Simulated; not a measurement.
An input:

Input:
```yaml
crystal:
  lattice:
    - [3.3744106509, 0.0, 0.0]
    - [-1.6872053255, 2.9223253465, 0.0]
    - [0.0, 0.0, 5.6648920796]
  atoms:
    - { symbol: Ti, position: [0.3333333333, 0.6666666667, 0.9853455875] }
    - { symbol: Se, position: [0.6666666667, 0.3333333333, 0.2684634691] }
    - { symbol: S, position: [0.0, 0.0, 0.7461909434] }
kpoints:
  mp_grid: { grid: [14, 14, 7] }
basis: { xc_grid: 2 }
hamiltonian:
  xc: lda
  pseudopotentials: { kind: paw }
scf:
  occupations: { method: gaussian, width: 0.05 }
relax:
  f_tol: 0.002
  max_steps: 60
  cell: { stress_tol: 0.015 }
output: { eigenvalues: true }
```

Task: How many symmetry operations and irreducible k-points will the run report?

Result: 6 operations, 144 of 1372 k-points.

Task: With a cutoff of 420 eV, how many plane waves at Γ?

Result: 1099.

It took roughly 70 core-seconds on shared server cores.

Space group P3m1. The workflow started from a Materials Project entry (that database holds measured and hypothetical structures alike); the Crystallography Open Database copy checked does not list it. Its standing as an ambient phase is unchecked. The LDA relaxation kept the symmetry of its start; whether a distortion lowers the energy is not shown. The run is not spin-polarised. A crystal of weakly bound layers computed without a dispersion correction: the cell and the soft elastic constants depend strongly on that.

Potentials: the later of the program's two PAW sets.

The program is a plane-wave DFT code.
